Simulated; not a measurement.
BaHfO3 (cubic perovskite, Pm-3m), a = b = c = 4.1772 Å, α = β = γ = 90.00°.

Relaxed with r²SCAN.

**Question.** Decompose the optical modes at the zone centre into irreducible representations, and say which are infrared and Raman allowed.

**Answer.** Point group m-3m: Γ_opt = 3T1u + T2u. Infrared: T1u. Raman: none.

**Question.** Assign frequencies (DFPT, r²SCAN (plane waves, PAW); without the LO–TO term).

**Answer.** T1u 110, T1u 196, T2u 219, T1u 519 cm⁻¹.

Symmetry was held in the r²SCAN relaxation; phonons on a q-mesh show no instability. The run is not spin-polarised. Scalar-relativistic: spin–orbit coupling is off unless named, which matters more the heavier the elements.

Potentials: the later of the program's two PAW sets.
